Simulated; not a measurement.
# Ta3N and its competing phases

These are results of DFT PBE, scalar-relativistic, plane waves, PAW, not measurements. Settings: cutoff 420 eV, Γ-centred meshes spaced at most about 0.3 Å⁻¹, and about 0.25 Å⁻¹ or finer for metals (2π included), Gaussian smearing. No spin polarisation.

Formation energies are uncorrected and refer to the elements' standard structures at the same level (N₂ as a molecule).

All energies are static (0 K, no zero-point motion). Spin–orbit coupling, which can matter for Ta, is left out.

The competitors are the elements and 7 reference phases of this chemical system (from databases or known types: Ta2N, Ta3N, Ta3N5, Ta4N3, Ta4N5, Ta5N6, TaN), relaxed at the same level; other known phases may be missing.

The candidate was reached from: random cell.

```cif
data_structure
_symmetry_space_group_name_H-M 'Im-3m'
_symmetry_Int_Tables_number 229
_cell_length_a 5.0904
_cell_length_b 5.0904
_cell_length_c 5.0904
_cell_angle_alpha 90.000
_cell_angle_beta 90.000
_cell_angle_gamma 90.000
_cell_volume 131.90
loop_
_atom_site_label
_atom_site_type_symbol
_atom_site_symmetry_multiplicity
_atom_site_Wyckoff_symbol
_atom_site_fract_x
_atom_site_fract_y
_atom_site_fract_z
_atom_site_occupancy
Ta1 Ta 6 b 0.50000 0.00000 0.00000 1
N1 N 2 a 0.00000 0.00000 0.00000 1
```

Question: Into what would it decompose?

Answer: Its formation energy is 1.190 eV/atom. The lowest competing mixture at this composition is this:

```tsv
phase	space group	source	share of atoms	ΔE_f (eV/atom)
Ta	-	element	0.2500	-0.0011
Ta2N	P-31m (No. 162)	Materials Project	0.7500	-0.913
```

The lowest database cell of Ta (-0.0011) lies slightly below the reference, hence the non-zero entry.

The mixture lies at -0.685 eV/atom, and the candidate lies 1.88 eV/atom above it (1.87 eV/atom from unrounded values). The candidate matches no cell in the subsets of the Crystallography Open Database and the Materials Project at hand. The margin is far too high for a likely synthesis.
